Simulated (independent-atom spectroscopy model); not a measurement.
Line intensities are computed for a thin foil, without absorption or detector efficiency. Only a fixed set of main lines is modelled (Kα, Kβ; from Sc Lℓ, Lη, Lα, Lβ1-4,6,15, Lγ1-3; from Gd Mα and Mβ, which are rough), and Siegbahn partners within 80 eV are merged at their weighted mean. Lines under 0.5 % are left out. Conditions: 200 keV beam, spectrum up to 10 keV.

Task: Every element of the compound shows at least one peak. Which elements are present, and in what ratio?

```
energy (keV)  relative intensity
       1.037                 1.2
       1.188                24.8
       1.204                 4.5
       1.219                10.5
       1.245                 1.7
       1.291                 1.4
       1.379               100.0
       1.419                42.8
       1.490                 5.9
       1.582                 1.0
       1.806                25.9
       1.872                11.1
       1.943                 1.5
       2.195                39.0
       2.281                20.8
       8.722                 1.3
       9.876                20.9
       9.899                 2.6
       9.989                22.6
```

In this model the signal per atom, relative to the largest, is 0.637 for the peak at 1.188, 0.641 for the peak at 1.379, 0.663 for the peak at 1.806, 1.00 for the peak at 2.195.

Result: SrHgGeSe₄. Assignments: 1.037 Ge Lℓ, 1.188 Ge Lα1,2, 1.204 Se Lℓ, 1.219 Ge Lβ1, 1.245 Se Lη, 1.291 Ge Lβ3,4, 1.379 Se Lα1,2, 1.419 Se Lβ1, 1.490 Se Lβ3,4, 1.582 Sr Lℓ, 1.806 Sr Lα1,2, 1.872 Sr Lβ1, 1.943 Sr Lβ3,4, 2.195 Hg Mα1,2, 2.281 Hg Mβ, 8.722 Hg Lℓ, 9.876 Ge Kα1,2, 9.899 Hg Lα2, 9.989 Hg Lα1. Intensity over signal per atom gives Ge 24.8/0.637 ≈ 39, Se 100.0/0.641 ≈ 160, Sr 25.9/0.663 ≈ 39, Hg 39.0/1.00 ≈ 39, in the ratio 1 : 4 : 1 : 1.
